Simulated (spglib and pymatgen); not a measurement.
Space group P4/nmm, origin choice 1 (No. 129); a = 3.7730 Å, b = 3.7730 Å, c = 6.8267 Å, α = 90.00°, β = 90.00°, γ = 90.00°

| atom | site | symmetry | x | y | z |
|---|---|---|---|---|---|
| Y | 2c | 4mm | 0.0000 | 0.5000 | 0.2272 |
| S | 2c | 4mm | 0.5000 | 0.0000 | 0.3544 |
| F | 2a | -4m2 | 0.0000 | 0.0000 | 0.0000 |

**Question.** Expand the sites to the full conventional cell.

**Answer.** 6 atoms, in fractional coordinates:

```tsv
atom	x	y	z
Y	0.0000	0.5000	0.2272
Y	0.5000	0.0000	0.7728
S	0.0000	0.5000	0.6456
S	0.5000	0.0000	0.3544
F	0.0000	0.0000	0.0000
F	0.5000	0.5000	0.0000
```

Structure: Materials Project mp-10086, relaxed with DFT. Worked out with spglib and pymatgen to 0.01 Å.
